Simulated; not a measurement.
Formation energies at 0 K from r²SCAN in a plane-wave PAW code, against the elements in the same set-up, with no fitted corrections:

```tsv
phase	ΔH_f (eV/atom)
Hf2S, P6_3/mmc (Hf on 4f, S on 2b)	-1.170
HfS2, CdI2 type	-1.805
HfS, P-6m2 (Hf on 1a, S on 1f)	-1.689
```

Problem. Is HfS, P-6m2 (Hf on 1a, S on 1f) stable against these phases and the elements?

Solution. The lowest competing mixture is 0.50 Hf2S + 0.50 HfS2 (fractions of atoms) at -1.487 eV/atom, so it lies 202 meV/atom below it and is stable within this set. The full set behind this holds at least three quarters of the ordered compounds of these elements in the selection from the Crystallography Open Database that was checked; others could change the result.

Standing as an ambient phase not checked: HfS, P-6m2 (Hf on 1a, S on 1f); Hf2S, P6_3/mmc (Hf on 4f, S on 2b). Weakly bound layers, chains or molecules computed without a dispersion correction, so cells and soft constants are ill determined: HfS2, CdI2 type. All cells were relaxed under the symmetry of their starts (and spin orders); stability against distortions was not tested throughout. Rows with no word on spin ran without spin polarisation. Scalar-relativistic: spin–orbit coupling is off unless named, which matters more the heavier the elements.

Potentials: the later of the program's two PAW sets.

Formation energies count from the lowest solids of the elements computed at the same level, not from gases.
